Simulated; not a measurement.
## How far is this Hf2SiOF2 from the hull?

Computed with an electronic-structure code, DFT PBE, scalar-relativistic, plane waves, PAW. All cells share a 420 eV cutoff and Γ-centred k meshes spaced at most about 0.3 Å⁻¹ (about 0.25 or finer for metals, 2π included). No spin polarisation.

Energies over the elements count from the elements' standard structures at the same level (F₂, O₂ as molecules), with no fitted energy shifts.

These are static total energies at zero pressure. These runs have no spin–orbit coupling, which can matter for Hf.

The competitors are the elements and 12 reference phases of this chemical system (from databases or known types, among them Hf2Si, Hf3Si2, Hf5Si3, HfF4, HfO2, HfSi, HfSi2, HfSiO4), relaxed at the same level; some compounds that the Crystallography Open Database lists (SiO3) aren't among them, so the margin is a lower bound.

The candidate was reached from: LaYMn2Si2 type (P4mm).

```
CELL_PARAMETERS angstrom
3.20750 0.00000 0.00000
0.00000 3.20750 0.00000
0.00000 0.00000 7.77397
ATOMIC_POSITIONS crystal
Hf 0.50000 0.50000 0.74735
Hf 0.00000 0.00000 0.18683
Si 0.50000 0.50000 0.39212
O 0.00000 0.00000 0.71266
F 0.50000 0.00000 0.98052
F 0.00000 0.50000 0.98052
```

The lowest competing mixture at this composition:

```csv
phase,space group,source,share of atoms,ΔE_f (eV/atom)
HfF4,C2/c (No. 15),Materials Project,0.4167,-3.710
HfO2,P2_1/c (No. 14),Materials Project,0.2500,-3.461
HfSi,Pnma (No. 62),Materials Project,0.3333,-0.813
```

Q: What are the hull's energy here, the candidate's formation energy and its margin?

A: The hull lies at -2.682 eV/atom, the weighted sum of the last column. The candidate has -2.058 eV/atom, which is at least 0.62 eV/atom above it. The candidate matches no cell in the subsets of the Crystallography Open Database and the Materials Project at hand. The margin is far too high for a likely synthesis.
